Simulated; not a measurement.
Relaxation of a randomly generated symmetric cell of CoO (space group No. 99); 2 atoms in the cell, which starts as P4mm (No. 99), tP2; a = b = 2.7048 Å, c = 2.9493 Å, α = β = γ = 90.00°. Method: PBEsol (plane waves to 420 eV, PAW, scalar-relativistic). Γ-centred k-mesh 9×9×8 on the run's cell (coarser than for final values), Fermi–Dirac smearing 0.05 eV. This is the first round of the run. Spin-polarised start, with parallel moments on Co.

The optimiser's lines from the output (shortened; P is positive under compression):

```
relax step   1: F+E_penalty+E_count = -5652.12061323 eV  Δ(F+E_penalty+E_count) = +0.000e0 eV  max|allowed force component| = 9.064e-1 eV/Å  Δτ_max = 0.0000 Å  P = -9.243 GPa  Ω = 21.577 Å³  (11 SCF iters, dr2 threshold 1.00e-7 eV, accepted)
relax step   2: F+E_penalty+E_count = -5652.18551869 eV  Δ(F+E_penalty+E_count) = -6.491e-2 eV  max|allowed force component| = 7.433e-1 eV/Å  Δτ_max = 0.0231 Å  P = -5.529 GPa  Ω = 20.770 Å³  (9 SCF iters, dr2 threshold 2.00e-7 eV, accepted)
relax step   3: F+E_penalty+E_count = -5652.29606567 eV  Δ(F+E_penalty+E_count) = -1.105e-1 eV  max|allowed force component| = 2.962e-1 eV/Å  Δτ_max = 0.1079 Å  P = -1.609 GPa  Ω = 20.372 Å³  (9 SCF iters, dr2 threshold 2.00e-7 eV, accepted)
relax step   4: F+E_penalty+E_count = -5652.30481849 eV  Δ(F+E_penalty+E_count) = -8.753e-3 eV  max|allowed force component| = 1.286e-1 eV/Å  Δτ_max = 0.0345 Å  P = +0.571 GPa  Ω = 20.924 Å³  (9 SCF iters, dr2 threshold 2.00e-7 eV, accepted)
relax step   5: F+E_penalty+E_count = -5652.31421258 eV  Δ(F+E_penalty+E_count) = -9.394e-3 eV  max|allowed force component| = 1.652e-2 eV/Å  Δτ_max = 0.0329 Å  P = -1.142 GPa  Ω = 20.659 Å³  (9 SCF iters, dr2 threshold 2.00e-7 eV, accepted)
relax step   6: F+E_penalty+E_count = -5652.31547029 eV  Δ(F+E_penalty+E_count) = -1.258e-3 eV  max|allowed force component| = 6.614e-4 eV/Å  Δτ_max = 0.0037 Å  P = -0.000 GPa  Ω = 20.504 Å³  (8 SCF iters, dr2 threshold 2.00e-7 eV, accepted)
relax step   7: F+E_penalty+E_count = -5652.31173615 eV  Δ(F+E_penalty+E_count) = +3.734e-3 eV  max|allowed force component| = 6.613e-4 eV/Å  Δτ_max = 0.0000 Å  P = -0.293 GPa  Ω = 20.504 Å³  stress off target by 3.98e-1 GPa  SCF on the basis re-selected at this cell (its energy is not comparable with the rows above)  (12 SCF iters)
relax step   8: F+E_penalty+E_count = -5652.31228583 eV  Δ(F+E_penalty+E_count) = -5.497e-4 eV  max|allowed force component| = 7.066e-5 eV/Å  Δτ_max = 0.0001 Å  P = +0.007 GPa  Ω = 20.414 Å³  (7 SCF iters, dr2 threshold 2.00e-7 eV, accepted)
relax step   9: F+E_penalty+E_count = -5652.31191755 eV  Δ(F+E_penalty+E_count) = +3.683e-4 eV  max|allowed force component| = 6.944e-5 eV/Å  Δτ_max = 0.0000 Å  P = -0.014 GPa  Ω = 20.414 Å³  stress off target by 3.42e-2 GPa  SCF on the basis re-selected at this cell (its energy is not comparable with the rows above)  (9 SCF iters)
relax step  10: F+E_penalty+E_count = -5652.31194964 eV  Δ(F+E_penalty+E_count) = -3.209e-5 eV  max|allowed force component| = 3.374e-6 eV/Å  Δτ_max = 0.0000 Å  P = -0.001 GPa  Ω = 20.408 Å³  (6 SCF iters, dr2 threshold 2.92e-9 eV, accepted)
relax step  11: F+E_penalty+E_count = -5652.31192390 eV  Δ(F+E_penalty+E_count) = +2.574e-5 eV  max|allowed force component| = 3.210e-6 eV/Å  Δτ_max = 0.0000 Å  P = -0.002 GPa  Ω = 20.408 Å³  stress off target by 5.45e-3 GPa  SCF on the basis re-selected at this cell (its energy is not comparable with the rows above)  (6 SCF iters)
```

From the first to the last row the energy changes by -0.10 eV/atom and the volume by -5.4 %. The last row is marked as not comparable with the walk above it, whose basis was carried along; it does compare with step 1, since both stand on a basis selected at the nominal cutoff for their own cell.

Later rounds, restarted from the end of this one on a renewed k-mesh, logged 4 more steps and released under 0.01 eV/atom more. The final structure after all rounds: P4/mmm (No. 123), tP2; a = b = 2.6893 Å, c = 2.8193 Å, α = β = γ = 90.00°. Between re-selections the logged energies stand on a plane-wave basis carried along with the cell. Spin state reached: ferromagnetic (net 1.07 μB/atom), from parallel starting moments; other spin orders were not run from this start. Real CoO is an antiferromagnetic insulator. The d or f electrons are treated with no Hubbard U. A magnetic insulating state can be missed without it.

The run could not lose the symmetry of its start: the end is stationary, and may be a saddle point rather than a minimum.

The relaxed structure here is a generated cell of CoO: the first start was made by a random draw of sites in a space group, and the end was not matched to a known phase here, so it may be hypothetical. Known forms of CoO include space group No. 225.
